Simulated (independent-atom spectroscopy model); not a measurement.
Calculated for a thin film: kinematic factor at the mean atomic weight, Rutherford cross section in the laboratory frame with L'Ecuyer screening, area = atoms × cross section. Energy loss, isotope splitting and nuclear resonances are left out, resolution is ideal, and atoms about as light as the ion give no peak. Conditions: 1.5 MeV ⁴He ions, scattering angle 170°.

**Question.** Which composition gives this spectrum?

```
energy (keV)  relative intensity
         544                 3.6
        1302                41.3
        1377               100.0
```

In this model the signal per atom, relative to the largest, is 0.0102 for the peak at 544, 0.413 for the peak at 1302, 1.00 for the peak at 1377.

A. Cd₂Re₂O₇
B. Cd₂ReO₃
C. Cd₂Re₂O₅
D. Cd₂Re₄O₇

**Answer.** A. Assignments: 544 O, 1302 Cd, 1377 Re. Intensity over signal per atom gives O 3.6/0.0102 ≈ 350, Cd 41.3/0.413 ≈ 100, Re 100.0/1.00 ≈ 100, in the ratio 7 : 2 : 2.
